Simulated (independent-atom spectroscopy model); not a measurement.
Calculated thin-foil intensities (RBEB ionisation, xraylib yields and rates) for an ideal detector. Only a fixed set of main lines is modelled (Kα, Kβ; from Sc Lℓ, Lη, Lα, Lβ1-4,6,15, Lγ1-3; from Gd Mα and Mβ, which are rough), and Siegbahn partners within 80 eV are merged at their weighted mean. Lines under 0.5 % are left out. Conditions: 200 keV beam, spectrum up to 20 keV.

Problem. Which composition gives this spectrum?

```csv
energy (keV),relative intensity
0.811,6.2
0.831,1.5
0.929,100.0
0.949,25.7
1.022,5.1
3.045,1.6
3.272,0.53
3.443,43.6
3.663,18.5
3.734,7.7
3.905,5.2
4.132,2.2
4.376,1.5
5.843,10.7
6.438,0.71
6.457,4.7
6.571,1.0
6.844,1.8
7.484,0.82
8.041,95.5
8.905,12.8
```

In this model the signal per atom, relative to the largest, is 1.00 for the peak at 0.929, 0.982 for the peak at 3.443, 0.960 for the peak at 5.843.

A. EuCu₉Sn₄
B. EuCu₂Sn₂
C. Eu₃Cu₈Sn₄
D. EuCuSn₂

Solution. A. Assignments: 0.811 Cu Lℓ, 0.831 Cu Lη, 0.929 Cu Lα1,2, 0.949 Cu Lβ1, 1.022 Cu Lβ3,4, 3.045 Sn Lℓ, 3.272 Sn Lη, 3.443 Sn Lα1,2, 3.663 Sn Lβ1, 3.734 Sn Lβ3,4, 3.905 Sn Lβ2,15, 4.132 Sn Lγ1, 4.376 Sn Lγ2,3, 5.843 Eu Lα1,2, 6.438 Eu Lβ4, 6.457 Eu Lβ1, 6.571 Eu Lβ3, 6.844 Eu Lβ2,15, 7.484 Eu Lγ1, 8.041 Cu Kα1,2, 8.905 Cu Kβ1,3. Intensity over signal per atom gives Cu 100.0/1.00 ≈ 100, Sn 43.6/0.982 ≈ 44, Eu 10.7/0.960 ≈ 11, in the ratio 9 : 4 : 1.
